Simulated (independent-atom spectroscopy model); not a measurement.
# X-ray reflectivity of CeO₂ / Ir / TiSi₂ / MgO / InP

Calculated: specular X-ray reflectivity by Parratt recursion with Névot-Croce roughness and Henke factors; no beam divergence or background; θ is the grazing angle of incidence, not 2θ. Photon energy 6930.3 eV; layers from the top.

| layer | density (g/cm³) | thickness (nm) | roughness of its top (nm) |
| --- | --- | --- | --- |
| CeO₂ | 6.83 | 39.7 | 0.55 |
| Ir | 21.23 | 24.2 | 0.34 |
| TiSi₂ | 3.44 | 3.03 | 0.85 |
| MgO | 3.47 | 4.04 | 0.57 |
| InP | 4.81 | substrate | 0.34 |

(θ (°), log₁₀ R): (0.070, -0.03), (0.090, -0.04), (0.110, -0.05), (0.130, -0.06), (0.150, -0.06), (0.170, -0.08), (0.190, -0.09), (0.210, -0.10), (0.230, -0.11), (0.250, -0.13), (0.270, -0.15), (0.290, -0.17), (0.310, -0.19), (0.330, -0.23), (0.350, -0.28), (0.370, -0.35), (0.390, -0.47), (0.410, -0.61), (0.430, -0.77), (0.450, -1.02), (0.470, -1.09), (0.490, -1.00), (0.510, -1.29), (0.530, -2.12), (0.550, -1.31), (0.570, -1.07), (0.590, -1.32), (0.610, -2.56), (0.630, -1.58), (0.650, -1.16), (0.670, -1.25), (0.690, -1.82), (0.710, -2.59), (0.730, -1.72), (0.750, -1.48), (0.770, -1.64), (0.790, -2.16), (0.810, -3.33), (0.830, -2.46), (0.850, -1.85), (0.870, -1.77), (0.890, -2.08), (0.910, -2.93), (0.930, -4.23), (0.950, -2.73), (0.970, -2.18), (0.990, -2.02), (1.010, -2.23), (1.030, -2.97), (1.050, -3.19)

The reflectivity stays below one half from 0.37° on. Away from its ends the grid shows 6 minima deeper than 0.02 in log₁₀ R, and log₁₀ R is -3.2 at 1.05°. Above the critical angle this step would barely resolve the fastest fringes.
